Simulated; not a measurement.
WO$_{2}$:
```
CELL_PARAMETERS angstrom
      4.95856     0.00000     0.00000
      0.00000     4.95856     0.00000
      0.00000     0.00000     2.65259
ATOMIC_POSITIONS crystal
  W  0.50000 0.50000 0.00000
  W  0.00000 0.00000 0.50000
  O  0.72108 0.72108 0.50000
  O  0.27892 0.27892 0.50000
  O  0.22108 0.77892 0.00000
  O  0.77892 0.22108 0.00000
```

Relaxed with HSE06. Special points in fractions of this cell's reciprocal vectors: Γ (0.000, 0.000, 0.000); X (0.000, 0.500, 0.000); M (0.500, 0.500, 0.000); Z (0.000, 0.000, 0.500); R (0.000, 0.500, 0.500); A (0.500, 0.500, 0.500).

Problem. List the band energies nearest the Fermi level at these points for DFT-HSE06 with PAW potentials.

Solution. In eV from the Fermi level; about four levels below and three above (degenerate sets whole), none deeper than 8.9 eV; points with the same levels are listed once.

| k | below | above |
|---|---|---|
| Γ | -3.97 -3.80 -3.71 -0.16 | 2.00 2.00 4.39 |
| X | -4.69 -4.69 -2.91 -2.91 | 2.34 2.34 2.96 2.96 |
| M | -4.37 -4.37 -3.87 -3.87 | 2.05 2.05 2.95 2.95 |
| Z | -6.37 -6.37 -5.39 -5.39 | 0.33 0.33 1.64 1.64 |
| R | -5.03 -5.03 -1.69 -1.69 | 2.18 2.18 4.61 4.61 |
| A | -4.69 -4.69 -0.41 -0.41 | 1.17 1.17 4.79 4.79 |

Space group P4_2/mnm. The workflow started from a Materials Project entry (that database holds measured and hypothetical structures alike); the Crystallography Open Database files this formula in space group No. 136, but the cells were not matched. Its standing as an ambient phase is unchecked. Symmetry was held in the HSE06 relaxation; whether a distortion lowers the energy is not shown. The workflow began spin-polarised and lost its moments. The hybrid run found no gap, on a coarse k-mesh. Scalar-relativistic: spin–orbit coupling is off unless named, which matters more the heavier the elements.

Potentials: the later of the program's two PAW sets.
